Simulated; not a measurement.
NaCl:
```xyz
2
Lattice="0.0000 2.7321 2.7321 2.7321 0.0000 2.7321 2.7321 2.7321 0.0000" Properties=species:S:1:pos:R:3 pbc="T T T"
Na     0.0000     0.0000     0.0000
Cl     2.7321     2.7321     2.7321
```

Relaxed with LDA. Special points in fractions of this cell's reciprocal vectors: Γ (0.000, 0.000, 0.000); X (0.500, 0.000, 0.500); U (0.625, 0.250, 0.625); K (0.375, 0.375, 0.750); L (0.500, 0.500, 0.500); W (0.500, 0.250, 0.750).

Task: List the band energies nearest the valence-band maximum at these points for LDA in a plane-wave PAW code.

Result: In eV from the valence-band maximum; about four levels below and three above (degenerate sets whole), none deeper than 8.9 eV; points with the same levels are listed once.

| k | below | above |
|---|---|---|
| Γ | 0.00 0.00 0.00 | 5.08 10.83 10.83 10.83 |
| X | -2.01 -0.72 -0.72 | 7.41 7.60 11.63 |
| U | -1.71 -1.37 -0.61 | 8.01 8.97 10.66 |
| L | -2.33 -0.33 -0.33 | 7.04 10.80 10.80 |
| W | -1.45 -1.45 -0.93 | 8.84 9.58 9.58 |

Space group Fm-3m (rock salt). The LDA relaxation kept the symmetry of its start.

Potentials: the earlier of the program's two PAW sets. The files were generated under PBE; for other functionals the program regenerates the frozen cores, and for LDA and PBEsol the local potential too.
